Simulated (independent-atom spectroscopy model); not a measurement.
## Tb₂GaNi₂: X-ray fluorescence

Material: Tb₂GaNi₂, density 9.181 g/cm³ (from a DFT-relaxed cell). Calculated with the Sherman equation for a thick sample under monochromatic light: primary fluorescence only, ideal detector. Only a fixed set of main lines is modelled (Kα, Kβ; from Sc Lℓ, Lη, Lα, Lβ1-4,6,15, Lγ1-3; from Gd Mα and Mβ, which are rough), and Siegbahn partners within 80 eV are merged at their weighted mean. Lines under 1 keV or 0.3 % are left out.

Input settings:

```yaml
task: "xrf"
elements: ["Tb", "Ga", "Ni"]
counts: [2, 1, 2]
density: 9.181   # g/cm^3
photon_energy: 59.54   # keV
incidence_angle: 30   # deg
take_off_angle: 60   # deg
```

Conditions: 59.54 keV photons, incidence 30°, take-off 60° from the surface.

| energy (keV) | assignment | relative intensity | depth (μm) |
| --- | --- | --- | --- |
| 6.269 | Tb Lα1,2 | 1.9 | 5.0 |
| 6.977 | Tb Lβ1 | 1.3 | 6.4 |
| 7.367 | Tb Lβ2,15 | 0.46 | 7.2 |
| 7.472 | Ni Kα1,2 | 0.52 | 7.5 |
| 43.744 | Tb Kα2 | 55.1 | 48 |
| 44.482 | Tb Kα1 | 100.0 | 48 |
| 50.228 | Tb Kβ3 | 11.4 | 52 |
| 50.384 | Tb Kβ1 | 22.1 | 52 |
| 51.702 | Tb Kβ2 | 7.7 | 53 |

The depth is the 1/e sampling depth of each line in this geometry.

No peak is listed for Ga: its lines are not excited, lie outside the range or fall under the cut.
